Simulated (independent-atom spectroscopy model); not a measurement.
**X-ray fluorescence of CsPrCdTe₃**

Material: CsPrCdTe₃, density 5.515 g/cm³ (from a cell in the Crystallography Open Database). Calculated with the Sherman equation for a thick sample under monochromatic light: primary fluorescence only, ideal detector. Only a fixed set of main lines is modelled (Kα, Kβ; from Sc Lℓ, Lη, Lα, Lβ1-4,6,15, Lγ1-3; from Gd Mα and Mβ, which are rough), and Siegbahn partners within 80 eV are merged at their weighted mean. Lines under 1 keV or 0.3 % are left out.

Conditions: 15 keV photons, incidence 45°, take-off 45° from the surface.

```tsv
energy (keV)	assignment	relative intensity	depth (μm)
2.767	Cd Lℓ	0.55	1.3
3.133	Cd Lα1,2	19.8	1.8
3.317	Cd Lβ1	9.2	2.0
3.335	Te Lℓ	3.8	2.0
3.389	Cd Lβ3,4	4.6	2.1
3.528	Cd Lβ2,15	2.6	2.3
3.606	Te Lη	1.6	2.0
3.718	Cd Lγ1	1.0	2.1
3.768	Te Lα1,2	100.0	2.0
3.795	Cs Lℓ	2.0	2.1
3.951	Cd Lγ2,3	0.91	2.2
4.029	Te Lβ1	63.6	2.2
4.101	Te Lβ3,4	41.8	2.3
4.142	Cs Lη	0.97	2.4
4.173	Te Lβ6	0.95	2.4
4.285	Cs Lα1,2	65.1	2.6
4.302	Te Lβ2,15	17.2	2.6
4.453	Pr Lℓ	3.1	1.8
4.572	Te Lγ1	7.4	1.9
4.620	Cs Lβ1	24.1	1.7
4.690	Cs Lβ3,4	13.6	1.7
4.781	Cs Lβ6	0.38	1.8
4.829	Te Lγ2,3	6.8	1.8
4.929	Pr Lη	1.3	1.9
4.935	Cs Lβ2,15	7.3	1.9
5.031	Pr Lα1,2	71.8	1.7
5.281	Cs Lγ1	4.2	1.9
5.489	Pr Lβ1	48.5	1.9
5.497	Pr Lβ4	8.8	1.9
5.549	Cs Lγ2,3	3.5	2.0
5.593	Pr Lβ3	13.9	2.0
5.660	Pr Lβ6	0.81	2.1
5.851	Pr Lβ2,15	15.4	2.2
6.327	Pr Lγ1	9.9	2.3
6.610	Pr Lγ2,3	6.7	2.5
```

The depth is the 1/e sampling depth of each line in this geometry.
